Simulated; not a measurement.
The relaxed structure here is a generated cell of Pt: the first start was made by placing the elements on the sites of a structure type, and the end was not matched to a known phase here, so it may be hypothetical. Known forms of Pt include space group No. 225.

The end point of a relaxation of Pt. Space group I4/mmm (No. 139), AFLOW prototype A_tI2_139_a (A_a). Calculation: PBEsol (plane waves to 420 eV, PAW, scalar-relativistic).

```cif
data_Pt2
_chemical_formula_sum 'Pt2'
_space_group_name_H-M_alt 'I4/mmm'
_space_group_IT_number 139
_space_group_name_Hall '-I 4 2'
_cell_length_a 3.35261
_cell_length_b 3.35261
_cell_length_c 2.70453
_cell_angle_alpha 90.000
_cell_angle_beta 90.000
_cell_angle_gamma 90.000
loop_
_atom_site_label
_atom_site_type_symbol
_atom_site_symmetry_multiplicity
_atom_site_Wyckoff_symbol
_atom_site_fract_x
_atom_site_fract_y
_atom_site_fract_z
_atom_site_occupancy
Pt1 Pt 2 a 0.00000 0.00000 0.00000 1
```
(The calculation used a cell of 1 atom; values per cell refer to that cell.)

* **Volume per atom**: 15.20 Å³
* **Band gap**: zero (metallic)
* **Density of states at the Fermi level**: about 1.0 states/eV/atom (0.05 eV Fermi–Dirac broadening, 22×22×22 k-mesh)
* **Shortest distances**: Pt–Pt 2.70 Å
* **k-mesh**: 22×22×22

No spin polarisation in the result.

The run could not lose the symmetry of its start, so the end can be a saddle point.

It was reached from a disturbed copy of a Pm-3m (No. 221) cell (simple cubic type), against which it lies -0.53 eV/atom.
